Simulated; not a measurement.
An input:

Input:
```yaml
crystal:
  lattice:
    - [-2.0953813014, 2.0953813014, 6.9803892166]
    - [2.0953813014, -2.0953813014, 6.9803892166]
    - [2.0953813014, 2.0953813014, -6.9803892166]
  atoms:
    - { symbol: La, position: [0.2522312167, 0.2522312167, 0.0] }
    - { symbol: La, position: [0.0022312167, 0.5022312167, 0.5] }
    - { symbol: Si, position: [0.8316895552, 0.8316895552, 0.0] }
    - { symbol: Si, position: [0.5816895552, 0.0816895552, 0.5] }
    - { symbol: Ni, position: [0.4123592281, 0.9123592281, 0.5] }
    - { symbol: Ni, position: [0.6623592281, 0.6623592281, 0.0] }
kpoints:
  mp_grid: { grid: [14, 14, 14] }
hamiltonian:
  xc: r2scan
  pseudopotentials: { kind: paw }
scf:
  occupations: { method: gaussian, width: 0.05 }
relax:
  f_tol: 0.01
  max_steps: 60
  cell: { stress_tol: 0.008 }
output: { eigenvalues: true }
```

Q: How many symmetry operations and irreducible k-points will the run report?

A: 8 operations, 244 of 2744 k-points.

Q: With a cutoff of 500 eV, how many plane waves at Γ?

A: 3145.

It took around 18 core-minutes (rough) on shared server cores.

Space group I4_1md. The workflow started from a Materials Project entry (that database holds measured and hypothetical structures alike); the Crystallography Open Database copy checked does not list it. With Si and Ni taken as one species the cell has the higher symmetry I4_1/amd, so it may be an ordered model of a mixed-site phase. Whether it is the stable phase at ambient conditions was not checked. Symmetry was held in the r²SCAN relaxation; whether a distortion lowers the energy is not shown. The run is not spin-polarised. Spin–orbit coupling is left out wherever it is not named.

Potentials: the later of the program's two PAW sets.

The program is a plane-wave DFT code.
